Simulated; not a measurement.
A starting guess for GeMo2C:

```xyz
8
Lattice="3.0476 0.0000 0.0000 -1.5238 2.6393 0.0000 0.0000 0.0000 13.1489" Properties=species:S:1:pos:R:3 pbc="T T T"
Ge     1.5238     0.8798     3.2872
Ge     0.0000     1.7595     9.8617
Mo     1.5238     0.8798    11.9740
Mo     0.0000     1.7595     1.1749
Mo     0.0000     1.7595     5.3996
Mo     1.5238     0.8798     7.7493
C      0.0000     0.0000     0.0000
C      0.0000     0.0000     6.5744
```

### Question
What pressure and largest force component does PBEsol (plane waves, PAW) find here?

### Answer
-4.1 GPa and 0.05 eV/Å.

### Question
Cell and atoms are relaxed under the start's symmetry. What changes?

### Answer
The volume shrinks by 1.6 % and the energy changes by -21 meV/atom; space group P6_3/mmc. Structure at the end of this first relaxation, on a coarse k-mesh:
```xyz
8
Lattice="3.0969 0.0000 0.0000 -1.5485 2.6820 0.0000 0.0000 0.0000 12.5315" Properties=species:S:1:pos:R:3 pbc="T T T"
Ge     1.5485     0.8940     3.1329
Ge     0.0000     1.7880     9.3986
Mo     1.5485     0.8940    11.4033
Mo     0.0000     1.7880     1.1281
Mo     0.0000     1.7880     5.1376
Mo     1.5485     0.8940     7.3939
C      0.0000     0.0000     0.0000
C      0.0000     0.0000     6.2657
```

The start of the workflow was typed in or built on a structure type; neither database checked (COD, Materials Project) lists it. Whether it is the stable phase at ambient conditions was not checked. Symmetry was held in the PBEsol relaxation; its stability against distortions is not shown here. The run is not spin-polarised.

Potentials: the earlier of the program's two PAW sets. The files were generated under PBE; for other functionals the program regenerates the frozen cores, and for LDA and PBEsol the local potential too.
